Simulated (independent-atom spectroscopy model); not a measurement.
SrFeO₃: neutron scattering length density

Material: SrFeO₃, density 5.664 g/cm³ (from a DFT-relaxed cell). Calculated from tabulated bound coherent scattering lengths (real part) and cross sections, with absorption scaled as 1/v; nuclear scattering only.

Wavelength 0.5 Å.

```
Scattering length density                                : 6.04 × 10⁻⁶ Å⁻²
Critical q                                               : 0.0174 Å⁻¹
Absorption coefficient                                   : 0.0190 cm⁻¹
Incoherent coefficient                                   : 0.00819 cm⁻¹
N × coherent cross section (no crystal structure)        : 0.536 cm⁻¹
1/e length, absorption and incoherent                    : 367 mm
X-ray scattering length density at Cu Kα (rₑNΣf₁, Henke) : 43.5 × 10⁻⁶ Å⁻²
```
